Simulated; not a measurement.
**Sensitivity of the gradients in BaTiO3 with vanadium replacing Ba to the input**

Cell: a supercell of BaTiO3 (cubic perovskite type, Pm-3m) built from a measured structure from the Crystallography Open Database (COD), with the ions relaxed around the defect (PBE).

Space group Fmm2 (No. 42); a = 8.0120, b = 11.3307, c = 11.3307 Å.

```csv
site,Wyckoff,site symmetry,x,y,z
V,4a,mm2,0.5000,0.0000,0.9093
Ba2,4a,mm2,0.0000,0.0000,0.0010
Ba3,8c,m..,0.5000,0.7513,0.2457
Ti5,8d,.m.,0.2645,0.0000,0.2348
Ti7,8b,..2,0.2500,0.2500,0.9955
O9,16e,1,0.2527,0.8744,0.1357
O11,16e,1,0.2909,0.1184,0.8907
O17,4a,mm2,0.5000,0.0000,0.2670
O18,4a,mm2,0.0000,0.0000,0.2497
O19,8c,m..,0.5000,0.2673,0.0024
```

One atom of each set is listed; the run and its k-mesh use a cell of 20 atoms with edges of 6.94, 6.94, 6.94 Å.

Reference run. The numbers come from a DFT calculation (PBE, plane waves and PAW, scalar-relativistic, collinear spin, 420 eV cutoff, Γ-centred 3×3×3 k-points, Fermi–Dirac smearing 0.01 eV, cell charge +1). Start moments as typed (μB): 2 on each V, none on the rest.

(1) The input is changed as follows: `hamiltonian.xc`: pbe → pbesol; `kpoints.mp_grid.grid`: [3, 3, 3] → [4, 4, 4]; `total_charge`: 1 → 0. What happens to V_zz (10²¹ V/m²) and η?

Answers

(1) 

```json
{"site": "V", "V_zz reference": "-10.14", "η reference": "0.21", "V_zz changed": "-2.31", "η changed": "0.69"}
{"site": "Ba2", "V_zz reference": "-9.06", "η reference": "0.25", "V_zz changed": "-9.24", "η changed": "0.37"}
{"site": "Ba3", "V_zz reference": "-6.60", "η reference": "0.50", "V_zz changed": "-7.03", "η changed": "0.40"}
{"site": "Ti5", "V_zz reference": "2.79", "η reference": "0.86", "V_zz changed": "2.61", "η changed": "0.79"}
{"site": "Ti7", "V_zz reference": "2.73", "η reference": "0.76", "V_zz changed": "2.31", "η changed": "0.66"}
{"site": "O9", "V_zz reference": "1.93", "η reference": "0.67", "V_zz changed": "1.54", "η changed": "0.64"}
{"site": "O11", "V_zz reference": "-3.08", "η reference": "0.85", "V_zz changed": "-2.43", "η changed": "0.70"}
{"site": "O17", "V_zz reference": "2.20", "η reference": "0.53", "V_zz changed": "1.62", "η changed": "0.88"}
{"site": "O18", "V_zz reference": "1.36", "η reference": "0.86", "V_zz changed": "-3.13", "η changed": "0.33"}
{"site": "O19", "V_zz reference": "-3.28", "η reference": "0.69", "V_zz changed": "-3.27", "η changed": "0.50"}
```

The largest change of V_zz along a kept axis is on V, from -10.14 to -2.31. In per cent, |V_zz| changes by -77 on V, +2 to +7 on Ba, -15 to -6 on Ti, -26 to 0 on O (all sites that start above 2). Where |V_zz| stays above 0.1 and the axes keep their order, η moves most on V, from 0.21 to 0.69. On O18 the largest principal value lies along another axis in the second run, so the two V_zz can't be compared directly. The changed cell is neutral, so it isn't the same charge state. At these positions, which the reference run relaxed to, the changed run has forces up to 1.6 eV/Å, so its atoms aren't at their own equilibrium. The gap no longer holds the Fermi energy in the changed run, so its gradients also hang on the k-mesh and the smearing. The absolute magnetisation of the cell goes from 2.2 to 3.2 μB.

On the reference run: The defect repeats with the cell of 20 atoms, so it feels its images: sites between two images don't show the values beside a lone defect, and zeros or small values of η there can come from the images' arrangement. O carries a gradient in the pure host already, so the values there aren't the defect's effect alone. The centre was started off its lattice site, so that it could distort. This high-symmetry form of BaTiO3 is unstable when cold, to polar off-centring of Ti. The symmetry of the cell holds that distortion back, wholly or in part, and it would change the field gradients, the more the larger the distortion. A uniform background compensates the cell's charge. Without spin–orbit coupling (the program notes it for Ba) the gradients can shift by some per cent, and by up to a factor of two, as the program warns.

Time and hardware: of two timed runs behind this (inputs of 20 atoms), the shorter needed 4.9 min of wall time and the longer 16 min, on one thread of Arm Neoverse V1. Launch command: `dft run input.yaml --threads 1 --pin off --max-ram 3072MiB --backend cpu --events-out ev --progress --plain --runs-dir out`. The machines were shared, so the times are rough. The program was a development build.
